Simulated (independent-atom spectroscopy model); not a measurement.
**Electron-excited X-ray lines of NaLiMnPCO₇**

Material: NaLiMnPCO₇, density 2.646 g/cm³ (from a DFT-relaxed cell). Calculated thin-foil intensities (RBEB ionisation, xraylib yields and rates) for an ideal detector. Only a fixed set of main lines is modelled (Kα, Kβ; from Sc Lℓ, Lη, Lα, Lβ1-4,6,15, Lγ1-3; from Gd Mα and Mβ, which are rough), and Siegbahn partners within 80 eV are merged at their weighted mean. Lines under 0.5 % are left out.

Conditions: 200 keV beam, spectrum up to 10 keV.

| energy (keV) | assignment | relative intensity |
| --- | --- | --- |
| 0.277 | C Kα1,2 | 10.8 |
| 0.525 | O Kα1,2 | 100.0 |
| 0.556 | Mn Lℓ | 2.4 |
| 0.568 | Mn Lη | 0.70 |
| 0.637 | Mn Lα1,2 | 18.1 |
| 0.648 | Mn Lβ1 | 5.6 |
| 0.720 | Mn Lβ3,4 | 1.1 |
| 1.041 | Na Kα1,2 | 19.7 |
| 2.010 | P Kα1,2 | 25.0 |
| 2.136 | P Kβ1,3 | 1.1 |
| 5.895 | Mn Kα1,2 | 28.6 |
| 6.490 | Mn Kβ1,3 | 3.8 |

No peak is listed for Li: its lines are not excited, lie outside the range or fall under the cut.
